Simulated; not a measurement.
CoGe:
Space group C2/m (No. 12); a = 11.739 Å, b = 3.756 Å, c = 4.927 Å, α = γ = 90.00°, β = 99.39°

```csv
atom,site,symmetry,x,y,z
Co,2a,2/m,0.0000,0.0000,0.0000
Co,2c,2/m,0.5000,0.5000,0.5000
Co,4i,m,0.1959,0.0000,0.3256
Ge,4i,m,0.3169,0.5000,0.1822
Ge,4i,m,0.0696,0.5000,0.2804
```
(The calculation used a cell of 8 atoms; values per cell refer to that cell.)

Relaxed with PBE.

### Question
Which orbitals make up the states near the Fermi level in PBE in a plane-wave PAW code?

### Answer
Within 0.5 eV of the Fermi level: Co 3d 82 %, Ge 4p 13 %. Projections are on Löwdin-orthogonalised atomic valence shells; empty p or d shells of many metals are not among them.

### Question
Tabulate the density of states.

### Answer
States/eV per cell of 8 atoms, in 0.25 eV bins, energy from the Fermi level.

```tsv
E (eV)	total	Co 3d	Ge 4p	Ge 4s
-7.85	2.46	0.36	0.25	1.74
-7.60	1.44	0.22	0.12	1.05
-7.35	0.62	0.09	0.04	0.46
-7.10	0.00	0.00	0.00	0.00
-6.85	0.00	0.00	0.00	0.00
-6.60	0.00	0.00	0.00	0.00
-6.35	0.20	0.02	0.13	0.01
-6.10	1.30	0.19	0.79	0.10
-5.85	1.70	0.29	0.99	0.15
-5.60	1.68	0.29	1.00	0.14
-5.35	2.39	0.45	1.48	0.15
-5.10	3.07	0.67	1.87	0.19
-4.85	3.71	0.94	2.17	0.24
-4.60	3.32	1.02	1.80	0.22
-4.35	3.65	1.26	1.90	0.21
-4.10	4.85	2.15	2.18	0.21
-3.85	4.72	2.25	2.02	0.17
-3.60	5.45	2.74	2.28	0.14
-3.35	6.33	3.42	2.48	0.13
-3.10	7.28	4.24	2.61	0.13
-2.85	5.38	3.32	1.77	0.09
-2.60	9.13	6.35	2.42	0.07
-2.35	11.83	8.85	2.54	0.08
-2.10	11.68	9.46	1.82	0.06
-1.85	11.34	9.33	1.61	0.07
-1.60	9.37	8.16	0.88	0.05
-1.35	9.20	8.15	0.69	0.06
-1.10	12.98	11.94	0.61	0.08
-0.85	13.78	12.72	0.65	0.11
-0.60	16.39	14.98	0.87	0.19
-0.35	10.25	8.98	0.81	0.18
-0.10	5.56	4.32	0.89	0.13
0.15	3.67	2.65	0.75	0.11
0.40	3.32	2.31	0.75	0.13
0.65	5.80	4.25	1.19	0.20
0.90	3.72	2.36	1.00	0.21
1.15	3.00	1.67	0.95	0.24
1.40	3.65	1.85	1.15	0.47
1.65	3.26	1.47	1.14	0.46
1.90	3.49	1.43	1.33	0.49
2.15	3.58	1.30	1.53	0.48
2.40	3.81	1.23	1.74	0.50
2.65	3.09	0.89	1.51	0.39
2.90	3.17	0.84	1.62	0.37
3.15	2.82	0.68	1.50	0.31
3.40	2.45	0.54	1.36	0.24
3.65	2.53	0.53	1.44	0.20
3.90	3.18	0.62	1.87	0.19
4.15	3.32	0.58	2.00	0.17
4.40	3.73	0.61	2.30	0.15
4.65	3.81	0.56	2.39	0.14
```

The first step of the workflow began from a Materials Project structure, measured or hypothetical; the Crystallography Open Database copy checked does not list it. Its standing as an ambient phase is unchecked. Symmetry was held in the PBE relaxation; its stability against distortions is not shown here. No spin polarisation was allowed. Scalar-relativistic: spin–orbit coupling is off unless named, which matters more the heavier the elements.

Potentials: the earlier of the program's two PAW sets.
